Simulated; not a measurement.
SrRuO$_{3}$ (cubic perovskite, Pm-3m) at seven volumes, HSE06 (plane waves, PAW), scaled uniformly. One row is withheld.

```
V (Å³/atom)  P (GPa)
-----------  -------
10.977             ?
11.339         13.32
11.701          5.71
12.063          0.05
12.425         -5.46
12.787        -10.11
13.149        -12.41
```

Problem. Fit the shown pressures and predict the withheld one.

Solution. P = (3/2)B₀(x^(7/2) − x^(5/2))[1 + (3/4)(B′ − 4)(x − 1)] with x = (V₀/V)^(2/3). Least squares on the six rows gives V₀ = 12.038 Å³/atom, B₀ = 188 GPa, B′ = 5.88. At V = 10.977, x = 1.0634 and P = 22.73 GPa. The run itself gave 22.32 GPa. The shown pressures don't fall on a smooth curve: some lie as far from the fit as this prediction does from the run, so the miss is within the numerical scatter, and B₀ and above all B′ are rough.

The workflow started from a Materials Project entry (that database holds measured and hypothetical structures alike); the Crystallography Open Database copy checked does not list it. COD files the formula under space group No. 62, so this cell is another polymorph or a model. Its standing as an ambient phase is unchecked. The cell was relaxed with HSE06 under the symmetry of its start; whether a distortion lowers the energy is not shown. The final state is ferromagnetic, chosen from 4 collinear starts compared on coarse meshes with r²SCAN (ties went to the first, and starts can fall back to one state), not a proven ground state. Other orbital occupations within this spin state were not tried. The hybrid run found no gap, on a coarse k-mesh.

Potentials: the later of the program's two PAW sets.
